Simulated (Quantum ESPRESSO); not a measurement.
Electric field gradients in CsGeBr$_{3}$ (changed cell)

```
CELL_PARAMETERS angstrom
      5.47800     0.00000     0.00000
      0.00000     5.47800     0.00000
      0.00000     0.00000     5.64400
ATOMIC_POSITIONS crystal
  Cs 0.00000 0.00000 0.00000
  Ge 0.50000 0.50000 0.50000
  Br 0.50000 0.50000 0.00000
  Br 0.00000 0.50000 0.50000
  Br 0.50000 0.00000 0.50000
```
The cell was made here from a computed Materials Project entry: strained by +2 % along the cube axis and by -1 % across it, atoms relaxed (PBE without dispersion, pw.x of a modified build of Quantum ESPRESSO, symmetry kept). The parent is CsGeBr3 in Pm-3m; whether this form has been observed was not checked. Stability against distortions was not tested.

Principal values are ordered |Vxx| ≤ |Vyy| ≤ |Vzz|, η = (Vxx − Vyy)/Vzz, and C_Q = eQVzz/h is given by its size. Cores are frozen. Against all-electron runs on small test molecules, this scheme's |Vzz| missed by −5 % on Br. Cs, Ge had no test against all-electron runs. Spin–orbit coupling is left out, a limit on Cs.

Quadrupole moments taken as inputs (sizes, barn, from the tables of PySCF and pymatgen): ¹³³Cs 0.00343, ⁷³Ge 0.196, ⁷⁹Br 0.313.

### Question
What do the calculations give at each independent site (field gradients by a PBE PAW density (pw.x of Quantum ESPRESSO, JTH datasets) with the all-electron reconstruction of Petrilli and co-workers, 20 Ha, k-mesh 4×4×4 through Γ)?

### Answer
```json
[
 {"site": "Cs (atom 1)", "site symmetry": "4/mmm", "Vzz (a.u.)": "0.032", "η_Q": "0.00", "∣C_Q∣ (MHz)": "0.026 (¹³³Cs)"},
 {"site": "Ge (atom 2)", "site symmetry": "4/mmm", "Vzz (a.u.)": "0.184", "η_Q": "0.00", "∣C_Q∣ (MHz)": "8.45 (⁷³Ge)"},
 {"site": "Br1 (atom 3)", "site symmetry": "4/mmm", "Vzz (a.u.)": "2.806", "η_Q": "0.00", "∣C_Q∣ (MHz)": "206 (⁷⁹Br)"},
 {"site": "Br2 (atoms 4, 5)", "site symmetry": "mmm", "Vzz (a.u.)": "2.804", "η_Q": "0.05", "∣C_Q∣ (MHz)": "206 (⁷⁹Br)"}
]
```
